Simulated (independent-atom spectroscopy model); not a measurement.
# X-ray reflectivity of GaP / Pd / InP

Simulated: specular X-ray reflectivity by Parratt recursion with Névot-Croce roughness and Henke factors; no beam divergence or background; θ is the grazing angle of incidence, not 2θ. Photon energy 8047.8 eV; layers from the top.

| layer | density (g/cm³) | thickness (nm) | roughness of its top (nm) |
| --- | --- | --- | --- |
| GaP | 4.1 | 9.06 | 0.64 |
| Pd | 10.46 | 2.48 | 0.46 |
| InP | 4.81 | substrate | 0.33 |

(θ (°), log₁₀ R): (0.100, -0.01), (0.150, -0.02), (0.200, -0.03), (0.250, -0.04), (0.300, -0.14), (0.350, -0.55), (0.400, -1.22), (0.450, -1.68), (0.500, -1.46), (0.550, -1.35), (0.600, -1.39), (0.650, -1.54), (0.700, -1.78), (0.750, -2.10), (0.800, -2.37), (0.850, -2.42), (0.900, -2.35), (0.950, -2.31), (1.000, -2.36), (1.050, -2.49), (1.100, -2.71), (1.150, -3.00), (1.200, -3.28), (1.250, -3.41), (1.300, -3.39), (1.350, -3.37), (1.400, -3.43), (1.450, -3.58), (1.500, -3.85), (1.550, -4.25), (1.600, -4.86), (1.650, -5.31), (1.700, -5.07), (1.750, -4.99), (1.800, -5.16), (1.850, -5.71), (1.900, -6.89), (1.950, -5.52), (2.000, -5.07), (2.050, -4.88)

The reflectivity stays below one half from 0.35° on. Away from its ends the grid shows 5 minima deeper than 0.02 in log₁₀ R, and log₁₀ R is -4.9 at 2.05°.
